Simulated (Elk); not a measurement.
NdAg (Pm-3m): Kerr rotation and ellipticity

```xyz
2
Lattice="3.7110 0.0000 0.0000 0.0000 3.7110 0.0000 0.0000 0.0000 3.7110" Properties=species:S:1:pos:R:3 pbc="T T T"
Nd    1.8555    1.8555    1.8555
Ag    0.0000    0.0000    0.0000
```

The geometry is a structure as deposited in COD, held fixed and not relaxed.

Functional, mesh and filling: LDA, 8×8×8 k mesh, Fermi–Dirac smearing of 0.03 eV. Elk is version 11.2.3 with local patches, all-electron APW+lo. Site moments are integrated in spheres about the atoms. Seed fields start moments on Nd1↑.

Spin–orbit coupling is on, with moments along z. The ground state is converged again, to looser thresholds, on a 12×12×12 mesh, where the moments are read and the optical conductivity of independent particles is summed with a Lorentzian width of 0.4 eV and a Drude term of the same width. θ + iε = −σxy/(σxx √(1 + 4πiσxx/ω)) for light along z, polarised along x, and the spin magnetisation along +z, which has the majority spins' angular momentum along −z.

Site moments (μB): Nd1 3.45, Ag2 0.04. Cell moment 3.72 μB. Orbital moments in the spheres (μB, signed like the spin moments): Nd1 -2.914, Ag2 +0.007.

Task: Where is the Kerr rotation largest under 7 eV, and what does the spectrum look like?

Result: +0.38° at 2.0 eV.
| ħω (eV) | rotation θ (°) | ellipticity ε (°) | Re σxx (10¹⁵ s⁻¹) | ω Im σxy (10³⁰ s⁻²) |
| --- | --- | --- | --- | --- |
| 0.40 | +0.119 | -0.150 | 6.09 | -0.094 |
| 0.60 | +0.206 | -0.178 | 4.91 | -0.175 |
| 0.80 | +0.287 | -0.151 | 4.18 | -0.230 |
| 1.00 | +0.334 | -0.101 | 3.69 | -0.248 |
| 1.20 | +0.353 | -0.047 | 3.28 | -0.237 |
| 1.40 | +0.348 | -0.004 | 2.95 | -0.209 |
| 1.60 | +0.341 | +0.013 | 2.76 | -0.189 |
| 1.80 | +0.368 | +0.034 | 2.72 | -0.198 |
| 2.00 | +0.384 | +0.106 | 2.77 | -0.221 |
| 2.20 | +0.343 | +0.186 | 2.86 | -0.227 |
| 2.39 | +0.254 | +0.228 | 2.91 | -0.198 |
| 2.59 | +0.169 | +0.198 | 2.91 | -0.147 |
| 2.79 | +0.144 | +0.150 | 2.91 | -0.125 |
| 2.99 | +0.138 | +0.124 | 2.87 | -0.118 |
| 3.19 | +0.136 | +0.109 | 2.81 | -0.113 |
| 3.39 | +0.137 | +0.104 | 2.74 | -0.112 |
| 3.59 | +0.130 | +0.112 | 2.72 | -0.112 |
| 3.79 | +0.103 | +0.117 | 2.79 | -0.106 |
| 3.99 | +0.069 | +0.109 | 2.95 | -0.095 |
| 4.19 | +0.023 | +0.080 | 3.18 | -0.062 |
| 4.39 | -0.004 | +0.016 | 3.42 | -0.007 |
| 4.59 | -0.002 | -0.067 | 3.59 | +0.045 |
| 4.79 | +0.079 | -0.161 | 3.68 | +0.017 |
| 4.99 | +0.221 | -0.146 | 3.70 | -0.167 |
| 5.19 | +0.294 | -0.039 | 3.67 | -0.331 |
| 5.39 | +0.271 | +0.089 | 3.61 | -0.372 |
| 5.59 | +0.156 | +0.146 | 3.55 | -0.252 |
| 5.79 | +0.065 | +0.092 | 3.55 | -0.119 |
| 5.99 | +0.063 | +0.021 | 3.59 | -0.093 |
| 6.19 | +0.097 | +0.009 | 3.60 | -0.143 |
| 6.39 | +0.094 | +0.035 | 3.53 | -0.147 |
| 6.59 | +0.057 | +0.039 | 3.35 | -0.085 |
| 6.78 | +0.020 | +0.017 | 3.13 | -0.027 |
| 6.98 | -0.004 | -0.020 | 2.95 | +0.001 |

Elk makes no search for lower states. An unnamed-code run of the same cell ends with similar spin moments, but no second code checked the orbital moments or the optical spectrum, which moves with the basis, the empty states and the mesh. Without U a semilocal functional puts the f levels too near the Fermi level, which can change moments and the order of magnetic states; site and cell moments are spin moments. With open f shells a run can end in a state that isn't the lowest. Elk adds the coupling by second variation, which makes splittings of heavy p states low. The state reached may lie above the lowest one, so it isn't offered as the ground state. These are results for the start and cell typed. The real compound can order otherwise, in a larger cell, or not at all, since semilocal functionals at zero temperature often overstate magnetism.

The Elk run behind this (2 atoms in its input) took 4.9 min (wall time) on 2 threads of Arm Neoverse V2. The command was `OMP_NUM_THREADS=2 elk`. The host was shared with other jobs, which can slow a run.
